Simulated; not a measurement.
The relaxed structure here is a generated cell of HfSiO4: the first start was made by placing the elements on the sites of a structure type, and the end was not matched to a known phase here, so it may be hypothetical.

One stationary structure of HfSiO4. Space group P6/mmm (No. 191). Calculation: PBEsol (plane waves to 420 eV, PAW, scalar-relativistic).

```xyz
6
Lattice="3.5713 0.0000 0.0000 -1.7857 3.0928 0.0000 0.0000 0.0000 5.4359" Properties=species:S:1:pos:R:3 pbc="T T T"
Hf     0.0000     0.0000     2.7179
Si     0.0000     0.0000     0.0000
O      0.0000     2.0619     1.4818
O      1.7857     1.0309     1.4818
O      1.7857     1.0309     3.9540
O      0.0000     2.0619     3.9540
```

For HfSiO4, the volume per atom is 10.01 Å³. The band gap comes out as no gap (metallic). The density of states at the Fermi level comes out as about 0.36 states/eV/atom (0.05 eV Fermi–Dirac broadening, 15×15×9 k-mesh) and the shortest distances comes out as O–O 2.06 Å; Hf–O 2.40 Å; O–Si 2.54 Å; Hf–Si 2.72 Å. The k-mesh comes out as 15×15×9.

Band energies at high-symmetry points (eV from the Fermi level; labels of this space group; no spin-orbit coupling), from −5 eV up to 3.1 eV:

| point | energies |
|---|---|
| Γ | -4.65 -4.65 -3.02 -2.79 -2.55 -2.55 -2.25 -1.71 -1.71 -0.01 1.70 2.64 |
| M | -4.89 -4.76 -2.17 -1.62 -0.98 -0.96 -0.87 -0.50 0.65 2.97 |
| K | -3.26 -3.05 -3.05 -2.78 -2.78 -1.56 -1.56 1.03 1.27 2.82 |
| A | -4.89 -4.89 -2.97 -2.97 -1.69 -1.12 -1.12 -0.67 -0.51 -0.40 |
| L | -4.37 -4.08 -4.06 -2.43 -1.12 -0.81 -0.62 -0.43 0.51 0.55 |
| H | -4.03 -4.03 -3.73 -3.73 -3.12 -3.12 -2.58 -2.58 -2.29 -0.35 1.07 1.23 |

No spin polarisation in the result. The d or f electrons are treated with no Hubbard U.

The run could not lower the symmetry of its start; a shaken copy of this end point relaxes with PBEsol to P1 (No. 1), 2.09 eV/atom lower.
